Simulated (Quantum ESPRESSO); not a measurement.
**Band energies of GaS monolayer**

```
CELL_PARAMETERS angstrom
      3.57017     0.00000     0.00000
     -1.78508     3.09186     0.00000
      0.00000     0.00000    18.20000
ATOMIC_POSITIONS crystal
  S  0.00000 0.00000 0.12654
  S  0.00000 0.00000 0.87346
  Ga 0.33333 0.66667 0.93306
  Ga 0.33333 0.66667 0.06694
```

norm-conserving PBEsol (Quantum ESPRESSO, 80 Ry, with spin-orbit coupling); path ΓMKΓ; energies in eV from the valence-band maximum.

| k (1/Å) | point | band 38 | band 39 | band 40 | band 41 | band 42 | band 43 | band 44 | band 45 |
|---|---|---|---|---|---|---|---|---|---|
| 0.00 | Γ | -0.11 | 2.65 | 2.65 | 3.63 | 3.63 | 5.30 | 5.30 | 5.44 |
| 0.11 |  | -0.07 | 2.86 | 2.86 | 3.84 | 3.84 | 5.17 | 5.17 | 5.45 |
| 0.23 |  | -0.02 | 3.28 | 3.28 | 4.15 | 4.15 | 4.95 | 4.95 | 5.61 |
| 0.45 |  | -0.05 | 3.37 | 3.37 | 3.67 | 3.67 | 5.59 | 5.59 | 5.66 |
| 0.56 |  | -0.19 | 2.96 | 2.96 | 3.49 | 3.49 | 5.43 | 5.43 | 5.49 |
| 0.79 |  | -0.78 | 2.54 | 2.54 | 3.00 | 3.00 | 4.82 | 4.82 | 4.98 |
| 0.90 |  | -1.10 | 2.47 | 2.47 | 2.84 | 2.84 | 4.61 | 4.61 | 4.83 |
| 1.02 | M | -1.25 | 2.46 | 2.46 | 2.78 | 2.78 | 4.54 | 4.54 | 4.79 |
| 1.25 |  | -1.23 | 2.88 | 2.89 | 3.36 | 3.38 | 5.11 | 5.12 | 5.13 |
| 1.37 |  | -1.25 | 2.89 | 2.90 | 3.68 | 3.71 | 4.98 | 5.02 | 5.69 |
| 1.60 | K | -1.38 | 2.64 | 2.66 | 3.94 | 3.97 | 4.96 | 5.00 | 5.71 |
| 1.69 |  | -1.31 | 2.69 | 2.71 | 3.92 | 3.95 | 4.94 | 4.98 | 5.76 |
| 1.87 |  | -0.89 | 3.06 | 3.08 | 3.90 | 3.93 | 4.80 | 4.84 | 5.98 |
| 1.96 |  | -0.64 | 3.29 | 3.31 | 3.95 | 3.97 | 4.74 | 4.78 | 6.04 |
| 2.05 |  | -0.41 | 3.49 | 3.51 | 4.02 | 4.04 | 4.77 | 4.81 | 6.09 |
| 2.23 |  | -0.10 | 3.78 | 3.79 | 4.07 | 4.09 | 5.02 | 5.06 | 5.95 |
| 2.32 |  | -0.03 | 3.95 | 3.96 | 3.98 | 4.00 | 5.02 | 5.07 | 5.84 |
| 2.51 |  | -0.01 | 3.48 | 3.48 | 4.33 | 4.36 | 4.70 | 4.77 | 5.72 |
| 2.60 |  | -0.04 | 3.11 | 3.11 | 4.09 | 4.09 | 4.95 | 4.97 | 5.54 |
| 2.78 | Γ | -0.11 | 2.65 | 2.65 | 3.63 | 3.63 | 5.30 | 5.30 | 5.44 |

The PBEsol gap is indirect, 2.45 eV, from 69 % of the way from K to Γ to M; the smallest direct gap is 2.76 eV. Another valence extremum on the path lies within 0.02 eV, too close to call. The valence-band maximum lies 6.24 eV below the vacuum level.

Geometry relaxed with PBEsol.
